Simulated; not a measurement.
The start is a relaxed ZrSe2 cell with one Se and one Zr atom exchanged in a cell of 3 atoms. The cell and all atomic positions are relaxed at zero pressure with PBEsol (plane waves to 420 eV, PAW, scalar-relativistic). The first steps use a coarse 7×7×4 k-mesh.

Input geometry:
```yaml
crystal:
  lattice:
    - [3.72779, 0.00000, 0.00000]
    - [-1.86390, 3.22836, 0.00000]
    - [0.00000, 0.00000, 6.13460]
  atoms:
    - { symbol: Se, position: [0.00000, 0.00000, 0.00000] }
    - { symbol: Zr, position: [0.33333, 0.66667, 0.25896] }
    - { symbol: Se, position: [0.66667, 0.33333, 0.74104] }
```

Q: How large is the pressure on the unrelaxed cell, and of which sign?

A: -2.1 GPa (negative: the cell is under tension).

Q: By how much does the energy per atom fall from start to end?

A: 1.47 eV/atom.

Q: Does it find its way back to the structure it was made from?

A: It relaxes back to the parent, P-3m1 (No. 164).

Q: What band gap does the relaxed structure have at this level?

A: 0.08 eV, indirect (valence top at Γ, conduction bottom at L) (no spin-orbit coupling).

Relaxed structure:

```cif
data_Se2Zr
_chemical_formula_sum 'Se2 Zr1'
_space_group_name_H-M_alt 'P-3m1'
_space_group_IT_number 164
_space_group_name_Hall '-P 3 2"'
_cell_length_a 3.72779
_cell_length_b 3.72779
_cell_length_c 6.13431
_cell_angle_alpha 90.000
_cell_angle_beta 90.000
_cell_angle_gamma 120.000
loop_
_atom_site_label
_atom_site_type_symbol
_atom_site_symmetry_multiplicity
_atom_site_Wyckoff_symbol
_atom_site_fract_x
_atom_site_fract_y
_atom_site_fract_z
_atom_site_occupancy
Se1 Se 2 d 0.33333 0.66667 0.25898 1
Zr1 Zr 1 a 0.00000 0.00000 0.00000 1
```

Final values are on a 14×14×8 k-mesh of the relaxed cell. No spin polarisation in the result. Without a van der Waals term the distances between weakly bound units are poorly fixed.

The run could not lose the symmetry of its start.
